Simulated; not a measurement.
Input and command of a calculation (plane waves; scalar-relativistic PAW potentials unless the input names others):

```yaml
crystal:
  lattice:
    - [3.5103175522, 0.0, 0.0]
    - [-1.7551587761, 3.0400241756, 0.0]
    - [0.0, 0.0, 17.5832898015]
  atoms:
    - { symbol: Ti, position: [0.3333333333, 0.6666666667, 0.82331727], spin: 2.0 }
    - { symbol: Ti, position: [0.6666666667, 0.3333333333, 0.32331727] }
    - { symbol: Ti, position: [0.6666666667, 0.3333333333, 0.17668273] }
    - { symbol: Ti, position: [0.3333333333, 0.6666666667, 0.67668273] }
    - { symbol: Ti, position: [0.0, 0.0, 0.0] }
    - { symbol: Ti, position: [0.0, 0.0, 0.5] }
    - { symbol: Ge, position: [0.6666666667, 0.3333333333, 0.9095522819] }
    - { symbol: Ge, position: [0.3333333333, 0.6666666667, 0.4095522819] }
    - { symbol: Ge, position: [0.6666666667, 0.3333333333, 0.5904477181] }
    - { symbol: Ge, position: [0.3333333333, 0.6666666667, 0.0904477181] }
basis:
  ecutwfc: 420
kpoints:
  mp_grid: { grid: [12, 12, 2] }
hamiltonian:
  xc: pbe
scf:
  occupations: { method: gaussian, width: 0.1 }
  max_iter: 50
output:
  forces: true
  eigenvalues: true
  stress: true
relax:
  adjacent_minimum: "off"
  f_tol: 0.01
  max_steps: 60
  cell: { stress_tol: 0.1 }
```

```bash
dft run input.yaml --threads 2 --pin off --max-ram 5120MiB --backend cpu --events-out ev --progress --plain --runs-dir out
```

Question: What is wrong with this input?

Answer: The program refuses it, because of a moment without spin polarisation (crystal.atoms[0].spin: not typed → 2.0). Without that key it is accepted.

Abridged log:
```
Error: inconsistent input (magnetization.spin_polarized): false but per-atom `spin:`, `per_species`, `initial_magnetization`, `magnetic_field`, or `spin_locking` is set
```